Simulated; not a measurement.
The relaxed structure here is a generated cell of Ti: the first start was made by placing the elements on the sites of a structure type, and the end was not matched to a known phase here, so it may be hypothetical. Known forms of Ti include space group No. 194.

One stationary structure of Ti. Computed with r2SCAN (plane waves to 500 eV, PAW, scalar-relativistic).

```cif
data_Ti
_chemical_formula_sum 'Ti1'
_space_group_name_H-M_alt 'P 1'
_space_group_IT_number 1
_cell_length_a 2.82665
_cell_length_b 2.82665
_cell_length_c 2.82665
_cell_angle_alpha 106.278
_cell_angle_beta 106.278
_cell_angle_gamma 116.066
loop_
_space_group_symop_operation_xyz
  'x, y, z'
loop_
_atom_site_label
_atom_site_type_symbol
_atom_site_fract_x
_atom_site_fract_y
_atom_site_fract_z
_atom_site_occupancy
Ti1 Ti 0.00000 0.00000 0.00000 1
```

Question: Find the space group and the Wyckoff positions (tolerance 0.01 Å).

Answer: Space group I4/mmm (No. 139); a = b = 3.3913 Å, c = 2.9930 Å, α = β = γ = 90.00°

```
atom  site  symmetry       x       y       z
----  ----  --------  ------  ------  ------
Ti      2a     4/mmm  0.0000  0.0000  0.0000
```

This is the AFLOW prototype A_tI2_139_a (A_a).

Question: Give the shortest distances between elements (the closest pairs, up to four, under 3.6 Å).

Answer: Ti–Ti 2.83 Å.

The volume per atom comes out as 17.21 Å³. The density is 4.62 g/cm³ and the band gap is zero (metallic). The density of states at the Fermi level is about 2.0 states/eV/atom (0.05 eV Fermi–Dirac broadening, 20×20×20 k-mesh).

The calculation was run without spin polarisation, so it does not test for magnetism.

The run could not lower the symmetry of its start; a shaken copy of this end point relaxes with r2SCAN to P6₃/mmc (No. 194), 0.12 eV/atom lower.
